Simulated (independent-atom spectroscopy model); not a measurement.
**X-ray reflectivity of Au / CoSi₂ / Nb / Be / Si**

Calculated: specular X-ray reflectivity by Parratt recursion with Névot-Croce roughness and Henke factors; no beam divergence or background; θ is the grazing angle of incidence, not 2θ. Photon energy 10000 eV; layers from the top.

| layer | density (g/cm³) | thickness (nm) | roughness of its top (nm) |
| --- | --- | --- | --- |
| Au | 17.05 | 9.18 | 0.17 |
| CoSi₂ | 4.64 | 20.9 | 0.14 |
| Nb | 7.72 | 1.94 | 0.65 |
| Be | 1.59 | 40.9 | 0.14 |
| Si | 2.33 | substrate | 0.32 |

(θ (°), log₁₀ R): (0.060, -0.01), (0.070, -0.01), (0.080, -0.01), (0.090, -0.01), (0.100, -0.02), (0.110, -0.02), (0.120, -0.02), (0.130, -0.02), (0.140, -0.02), (0.150, -0.02), (0.160, -0.03), (0.170, -0.03), (0.180, -0.03), (0.190, -0.03), (0.200, -0.04), (0.210, -0.04), (0.220, -0.04), (0.230, -0.04), (0.240, -0.05), (0.250, -0.05), (0.260, -0.06), (0.270, -0.06), (0.280, -0.07), (0.290, -0.07), (0.300, -0.08), (0.310, -0.08), (0.320, -0.09), (0.330, -0.10), (0.340, -0.12), (0.350, -0.14), (0.360, -0.15), (0.370, -0.16), (0.380, -0.18), (0.390, -0.19), (0.400, -0.21), (0.410, -0.24), (0.420, -0.28), (0.430, -0.35), (0.440, -0.43), (0.450, -0.50), (0.460, -0.56), (0.470, -0.62), (0.480, -0.67), (0.490, -0.72), (0.500, -0.81), (0.510, -0.96), (0.520, -1.21), (0.530, -1.54), (0.540, -1.91), (0.550, -2.21)

The reflectivity stays below one half from 0.43° on. Away from its ends the grid shows no minima deeper than 0.02 in log₁₀ R, and log₁₀ R is -2.2 at 0.55°.
